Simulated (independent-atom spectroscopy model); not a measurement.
## X-ray reflectivity of Al / MgO

Simulated: specular X-ray reflectivity by Parratt recursion with Névot-Croce roughness and Henke factors; no beam divergence or background; θ is the grazing angle of incidence, not 2θ. Photon energy 6930.3 eV; layers from the top.

```csv
layer,density (g/cm³),thickness (nm),roughness of its top (nm)
Al,2.52,55,0.95
MgO,3.58,substrate,0.86
```

(θ (°), log₁₀ R): (0.070, -0.01), (0.090, -0.01), (0.110, -0.01), (0.130, -0.01), (0.150, -0.01), (0.170, -0.02), (0.190, -0.02), (0.210, -0.03), (0.230, -0.04), (0.250, -0.06), (0.270, -0.28), (0.290, -0.21), (0.310, -0.66), (0.330, -0.62), (0.350, -2.40), (0.370, -1.31), (0.390, -1.27), (0.410, -2.04), (0.430, -2.17), (0.450, -1.69), (0.470, -1.88), (0.490, -2.74), (0.510, -2.42), (0.530, -2.08), (0.550, -2.27), (0.570, -3.04), (0.590, -2.83), (0.610, -2.44), (0.630, -2.55), (0.650, -3.17), (0.670, -3.32), (0.690, -2.80), (0.710, -2.79), (0.730, -3.23), (0.750, -3.84), (0.770, -3.20), (0.790, -3.04), (0.810, -3.30), (0.830, -4.05), (0.850, -3.70), (0.870, -3.33), (0.890, -3.41), (0.910, -3.94), (0.930, -4.31), (0.950, -3.71), (0.970, -3.59), (0.990, -3.89), (1.010, -4.67), (1.030, -4.20), (1.050, -3.86), (1.070, -3.95), (1.090, -4.49), (1.110, -4.86), (1.130, -4.23), (1.150, -4.11), (1.170, -4.40), (1.190, -5.20), (1.210, -4.76), (1.230, -4.38), (1.250, -4.44)

The reflectivity stays below one half from 0.31° on. Away from its ends the grid shows 13 minima deeper than 0.02 in log₁₀ R, and log₁₀ R is -4.4 at 1.25°.
